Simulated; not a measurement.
The relaxed structure here is a generated cell of Mo: the first start was made by placing the elements on the sites of a structure type, and the end was not matched to a known phase here, so it may be hypothetical. Known forms of Mo include space group No. 229.

One stationary structure of Mo. All values below come from PBE (plane waves to 420 eV, PAW, scalar-relativistic).

```
CELL_PARAMETERS angstrom
     -1.31829     1.31829     2.32049
      1.31829    -1.31829     2.32049
      1.31829     1.31829    -2.32049
ATOMIC_POSITIONS crystal
  Mo 0.00000 0.00000 0.00000
```

Q: Find the space group and the Wyckoff positions (tolerance 0.01 Å).

A: Space group I4/mmm (No. 139); a = 2.6366 Å, b = 2.6366 Å, c = 4.6410 Å, α = 90.00°, β = 90.00°, γ = 90.00°

| atom | site | symmetry | x | y | z |
|---|---|---|---|---|---|
| Mo | 2a | 4/mmm | 0.0000 | 0.0000 | 0.0000 |

Q: Give the shortest distances between elements (the closest pairs, up to four, under 3.6 Å).

A: Mo–Mo 2.64 Å.

- Volume per atom = 16.13 Å³
- Band gap = no gap (metallic)
- Density of states at the Fermi level = about 0.90 states/eV/atom (0.05 eV Fermi–Dirac broadening, 25×25×25 k-mesh)

No spin polarisation in the result.

The run could not lose the symmetry of its start: the end is stationary, and may be a saddle point rather than a minimum.

It was reached from a disturbed copy of a Cmmm (No. 65) cell, against which it lies -0.53 eV/atom.
